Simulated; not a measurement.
Each is relaxed and computed with plane-wave PAW PBE. Which is the only metal?
A) AlN, rock salt
B) BeS, rock salt
C) BAs, rock salt
D) BP, P4_2/mnm (B on 4f, P on 4g)

C, BAs, rock salt. BAs: metal; BP: gap 0.47 eV (indirect); AlN: gap 4.44 eV (indirect); BeS: gap 0.97 eV (indirect). Typed or built starts, not in the databases checked: BAs, rock salt; BP, P4_2/mnm (B on 4f, P on 4g); BeS, rock salt. Not the usual ambient phase: BAs, rock salt; BP, P4_2/mnm (B on 4f, P on 4g); AlN, rock salt. All cells were relaxed under the symmetry of their starts (and spin orders); stability against distortions was not tested throughout. Spin–orbit coupling is left out wherever it is not named.

Potentials: the earlier of the program's two PAW sets.
